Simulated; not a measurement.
Values for one crystal, relaxed and computed with plane-wave PAW PBEsol; other levels are named.

| Property | Value |
|---|---|
| Volume per atom | 12.89 Å³ |
| Band gap | 2.17 eV (smallest direct gap 2.19 eV) |
| Conduction-band minimum | on the Γ–C line, 24 % of the way from Γ (k = 0.062, 0.068, 0.000 in fractions of the reciprocal vectors) (2 equivalent valleys) |
| Hole effective mass | 0.43, 2.0, 8.4 mₑ (principal values) |
| Valence-band maximum | on the C2–Y2 line, 77 % of the way from C2 (k = 0.448, 0.448, 0.000 in fractions of the reciprocal vectors) |
| Formation energy from the elements (no fitted shifts) | -2.53 eV/atom |

Task: Pick the material that matches.
A) SnO2, rutile
B) LiNbO3, R-3c (Li on 6a, Nb on 6b, O on 18e)
C) MgO, rock salt
D) Ta2SnO6, C2/c (Pearson symbol mS36)

Result: D, Ta2SnO6, C2/c (Pearson symbol mS36)

The workflow started from a Materials Project entry (that database holds measured and hypothetical structures alike); the Crystallography Open Database copy checked does not list it. COD files the formula under space group No. 9. Its standing as an ambient phase is unchecked. The cell was relaxed with PBEsol under the symmetry of its start; whether a distortion lowers the energy is not shown. The run is not spin-polarised. The references are the lowest solids computed at this level, not always the standard phases (solids in place of the gases). Scalar-relativistic: spin–orbit coupling is off unless named, which matters more the heavier the elements.

Potentials: the later of the program's two PAW sets.
